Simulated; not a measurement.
CsCl:
Space group Fm-3m (No. 225); a = b = c = 6.737 Å, α = β = γ = 90.00°

```csv
atom,site,symmetry,x,y,z
Cs,4a,m-3m,0.0000,0.0000,0.0000
Cl,4b,m-3m,0.5000,0.5000,0.5000
```
(The calculation used a cell of 2 atoms; values per cell refer to that cell.)

Relaxed with LDA.

Problem. Give the optical modes at the zone centre with their infrared and Raman activity from DFPT, DFT-LDA with PAW potentials.

Solution. Transverse frequencies, without the LO–TO term; a row sums one degenerate level.

```json
[
 {"ω (cm⁻¹)": "114", "degeneracy": "3", "IR ((D/Å)²/amu)": "3.93", "Raman (Å⁴/amu)": "0", "activity": "IR", "symmetry": "T1u"}
]
```

Problem. How high does the top mode go among those that the LO–TO term moves?

Solution. 164 cm⁻¹ for q along x.

The workflow started from a Materials Project entry (that database holds measured and hypothetical structures alike); the Crystallography Open Database files this formula in space group No. 225, but the cells were not matched. It is not the phase usual at ambient conditions (space group No. 221). The cell was relaxed with LDA under the symmetry of its start; its stability against distortions is not shown here. Scalar-relativistic: spin–orbit coupling is off unless named, which matters more the heavier the elements.

Potentials: the earlier of the program's two PAW sets. The files were generated under PBE; for other functionals the program regenerates the frozen cores, and for LDA and PBEsol the local potential too.
